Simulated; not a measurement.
In HSE06 (plane waves, PAW), ZnS in the trigonal phase (R3m; Pearson symbol hR10) relaxes to a = 3.835 Å, c = 47.065 Å. Zn on 3a has 4 nearest neighbours from 2.35 Å (tetrahedral); Zn on 3a has 4 nearest neighbours from 2.35 Å (tetrahedral); Zn on 3a has 4 nearest neighbours from 2.35 Å (tetrahedral); Zn on 3a has 4 nearest neighbours from 2.35 Å (tetrahedral).

It is gapped at this level: 3.33 eV (direct). The valence maximum lies at Γ and the conduction minimum at Γ.

The bulk modulus is 74.7 GPa. Bader charges are Zn +0.98, S -0.98 e.

The workflow started from an entry of the Crystallography Open Database (COD), which files this formula under 4 space groups. It is not the phase usual at ambient conditions (space group No. 186, 216). Symmetry was held in the HSE06 relaxation; whether a distortion lowers the energy is not shown. The hybrid was solved on a coarse mesh, the path and, where they were found, the r²SCAN edge points; its band edges are the extreme levels among these.

Potentials: the later of the program's two PAW sets.
